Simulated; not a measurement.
input.yaml

```yaml
crystal:
  lattice:
    - [2.280633392, 1.3167243028, 7.4664346505]
    - [-2.280633392, 1.3167243028, 7.4664346505]
    - [0.0, -2.6334486056, 7.4664346505]
  atoms:
    - { symbol: K, position: [0.74619069, 0.74619069, 0.74619069] }
    - { symbol: K, position: [0.25380931, 0.25380931, 0.25380931] }
    - { symbol: Br, position: [0.5328856011, 0.4671143989, 0.5] }
    - { symbol: Cl, position: [0.0, 0.0, 0.0] }
basis:
  ecutwfc: 420
kpoints:
  mp_grid: { grid: [6, 6, 6] }
hamiltonian:
  xc: pbesol
scf:
  occupations: { method: gaussian, width: 0.02 }
output:
  forces: true
  stress: true
  eigenvalues: true
```

It can be run as
```bash
dft run input.yaml --threads 1 --pin off --backend cpu --events-out ev --progress --plain --runs-dir out  # memory cap (--max-ram) not shown
```

Method: DFT PBEsol, scalar-relativistic, plane waves, PAW.

From the run's log, abridged (iterations and final results):

```
SCF iter   1: F=—  HF=-6836.698472 eV  |F-HF|=—  |Δ(HF+E_count)|=         —  Δρ=2.75e-3  dr2=1.37e-2  ethr=1.77e-3  ⟨swp⟩=9.6  Hψ=8720  notcnv=0
SCF iter   2: F=—  HF=-6836.693979 eV  |F-HF|=—  |Δ(HF+E_count)|=   4.49e-3  Δρ=1.05e-3  dr2=1.63e-3  ethr=4.30e-5  ⟨swp⟩=2.3  Hψ=2752  notcnv=0
SCF iter   3: F=—  HF=-6836.693660 eV  |F-HF|=—  |Δ(HF+E_count)|=   3.19e-4  Δρ=3.14e-4  dr2=1.24e-4  ethr=5.10e-6  ⟨swp⟩=3.0  Hψ=2555  notcnv=0
SCF iter   4: F=—  HF=-6836.693691 eV  |F-HF|=—  |Δ(HF+E_count)|=   3.08e-5  Δρ=5.27e-5  dr2=7.11e-6  ethr=3.87e-7  ⟨swp⟩=2.7  Hψ=2346  notcnv=0
SCF iter   5: F=—  HF=-6836.693698 eV  |F-HF|=—  |Δ(HF+E_count)|=   7.00e-6  Δρ=1.76e-5  dr2=4.31e-7  ethr=2.22e-8  ⟨swp⟩=2.0  Hψ=2244  notcnv=0
SCF iter   6: F=-6836.693699 eV  HF=-6836.693699 eV  |F-HF|=5.38e-8  |Δ(HF+E_count)|=   1.03e-6  Δρ=3.80e-6  dr2=2.69e-8  ethr=3.13e-10  ⟨swp⟩=7.1  Hψ=6703  notcnv=0
SCF 1 converged in 6 iterations: F = -6836.693699 eV  dr2 = 2.69e-8
SCF converged after 6 iterations
Free energy (F): -6836.693699 eV
Harris-Foulkes:  -6836.693699 eV  (|F-HF|=5.38e-8)
Internal energy: -6836.693699 eV  (E = F + TS)
E sigma→0 (E₀):  -6836.693699 eV
Fermi energy:    3.270506 eV
--- Per-component energies (eV) ---
  E_band       = -266.858615
  E_kinetic    = 802.962914
  E_local      = -1684.261523  (includes V_loc(G=0)·N_el)
  E_nonlocal   = 126.421739
  E_hartree    = 554.785467
  E_xc         = -635.584943
  E_vxc        = -553.951031  (∫ρ·V_xc dr)
  E_paw        = -4368.142295  (= ΣΔE_a)
  E_vpaw       = -67.600941  (= ΣTr[D̂ρ^β])
  E_aug_tail   = 0.000086  (compensation charges beyond the density's cutoff)
  E_ewald      = -1633.261616
  E_core_change = 0.386473  (= ΣΔE_core)
  E_smearing   =  0.000000  (= −TS)
--- Forces (eV/Å), atoms counted from 1 ---
  atom   1  K      0.08722009    -0.01553821    -0.02590323
  atom   2  K      0.08722009     0.01553821     0.02590323
  atom   3  Br    -0.18848280     0.00000000     0.00000000
  atom   4  Cl     0.01405409     0.00000000     0.00000000
--- Stress (GPa, compression-positive) ---
       -0.366069       0.000000       0.000000
        0.000000      -0.403720       0.071420
        0.000000       0.071420      -0.336019
  P = ⅓ Tr σ = -0.3686 GPa (-3.686 kbar)
--- Band table (eV; the first three rows and the last of 68) ---
  k-point 0: bands = ["-26.4824", "-26.4740", "-11.5546", "-11.2864", "-10.0294", "-10.0282", "-10.0206", "-10.0191", "-10.0189", "-9.7821", "-0.2989", "0.3626", "0.3635", "0.8781", "1.0490", "1.0521", "5.4889", "7.7410", "8.7691", "8.7730"]
  k-point 1: bands = ["-26.4805", "-26.4734", "-11.5291", "-11.2997", "-10.0569", "-10.0355", "-10.0263", "-10.0237", "-9.9613", "-9.8338", "-0.1685", "0.2465", "0.3513", "0.7416", "0.8228", "0.9946", "6.0786", "7.9903", "8.4052", "8.9087"]
  k-point 2: bands = ["-26.4764", "-26.4723", "-11.5109", "-11.2772", "-10.1039", "-10.0478", "-10.0380", "-10.0358", "-9.9178", "-9.8883", "-0.0390", "0.0933", "0.3228", "0.3804", "0.6784", "0.8879", "7.2347", "7.9211", "8.0600", "9.1173"]
  k-point 67: bands = ["-26.4796", "-26.4768", "-11.5293", "-11.3240", "-10.0267", "-10.0261", "-10.0226", "-10.0217", "-9.9217", "-9.8679", "0.0597", "0.3495", "0.3986", "0.4199", "1.0005", "1.0045", "6.7043", "6.8010", "8.3266", "8.7769"]
```

The run converged.

Cost: the PBEsol single point behind this (4 atoms in its input) took 16 s of wall time on one thread (processor not recorded). The program was a development build.
